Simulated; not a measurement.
MgSe (rock salt), relaxed and computed with several functionals (plane waves, PAW).

| functional | a (Å) | gap (eV) | B₀ by P(V) fit (GPa) |
|---|---|---|---|
| HSE06 | 5.466 | 2.66 | 66.2 |
| PBE | 5.508 | 1.77 | 60.6 |
| PBEsol | 5.450 | 1.78 | 64.7 |
| r²SCAN | 5.472 | 2.48 | 66.2 |

All cells were relaxed under the symmetry of their starts (and spin orders); stability against distortions was not tested throughout. Scalar-relativistic: spin–orbit coupling is off unless named, which matters more the heavier the elements.

Potentials: the later of the program's two PAW sets.

The program is a plane-wave DFT code.
